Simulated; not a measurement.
SiS$_{2}$:
```cif
data_S8Si4
_chemical_formula_sum 'S8 Si4'
_space_group_name_H-M_alt 'Ibam'
_space_group_IT_number 72
_space_group_name_Hall '-I 2 2c'
_cell_length_a 5.54215
_cell_length_b 9.64764
_cell_length_c 5.52287
_cell_angle_alpha 90.000
_cell_angle_beta 90.000
_cell_angle_gamma 90.000
loop_
_space_group_symop_operation_xyz
  'x, y, z'
  '-x, -y, -z'
  '-x, -y, z'
  'x, y, -z'
  'x, -y, -z+1/2'
  '-x, y, z+1/2'
  '-x, y, -z+1/2'
  'x, -y, z+1/2'
  'x+1/2, y+1/2, z+1/2'
  '-x+1/2, -y+1/2, -z+1/2'
  '-x+1/2, -y+1/2, z+1/2'
  'x+1/2, y+1/2, -z+1/2'
  'x+1/2, -y+1/2, -z'
  '-x+1/2, y+1/2, z'
  '-x+1/2, y+1/2, -z'
  'x+1/2, -y+1/2, z'
loop_
_atom_site_label
_atom_site_type_symbol
_atom_site_symmetry_multiplicity
_atom_site_Wyckoff_symbol
_atom_site_fract_x
_atom_site_fract_y
_atom_site_fract_z
_atom_site_occupancy
S1 S 8 j 0.20984 0.11743 0.00000 1
Si1 Si 4 a 0.00000 0.00000 0.25000 1
```
(The calculation used a cell of 6 atoms; values per cell refer to that cell.)

Relaxed at zero pressure with the unnamed program at the r²SCAN+D4 level (PAW).

Question: The volume is raised by 9 % and shape and atoms relax at that volume. What pressure results, and how do the axes share the change?

Answer: -0.6 GPa; a 4.5 %, b 3.8 %, c 0.5 %; the energy rises by 5 meV/atom.

Question: The gap sampled on the k-mesh is 3.17 eV before. And after?

Answer: 3.35 eV.

Question: Give the new structure.

Answer: 
Space group Ibam (No. 72); a = 5.7903 Å, b = 10.0177 Å, c = 5.5491 Å, α = 90.00°, β = 90.00°, γ = 90.00°

```csv
atom,site,symmetry,x,y,z
S,8j,..m,0.1998,0.1135,0.0000
Si,4a,222,0.0000,0.0000,0.2500
```

The phase is kept; no other phase was compared at this pressure.

Symmetry was held in the r²SCAN+D4 relaxation.

Potentials: the later of the program's two PAW sets.
